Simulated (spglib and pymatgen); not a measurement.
# AlH3: a form to analyse

This cell was written in a non-standard basis with a shifted origin.

```
AlH3
1.0
   -2.20370    -1.27231     7.80706
    0.00000    -2.54461     3.90353
    0.00000     2.54461     7.80706
Al H
2 6
Direct
  0.09640   0.47881   0.58676
  0.09640   0.97881   0.08676
  0.46378   0.99405   0.83676
  0.72902   0.22881   0.70414
  0.83116   0.49405   0.96938
  0.72902   0.96357   0.33676
  0.46378   0.72881   0.46938
  0.36164   0.46357   0.20414
```

Q: Reduce this cell to its standard setting and name the space group.

A: Trigonal, point group -3m, Pearson symbol hR8; the primitive cell holds 8 atoms. Sites, in one of the equivalent choices of origin:

Space group R-3c, hexagonal axes (No. 167); a = 4.407 Å, b = 4.407 Å, c = 11.711 Å, α = 90.00°, β = 90.00°, γ = 120.00°

```
atom  site  symmetry       x       y       z
----  ----  --------  ------  ------  ------
Al      6b       -3.  0.0000  0.0000  0.0000
H      18e        .2  0.3674  0.3674  0.7500
```

The structure is the DFT-relaxed one (GGA, GGA+U or r2SCAN) of Materials Project entry mp-23933. Analysis: spglib and pymatgen, 0.01 Å.
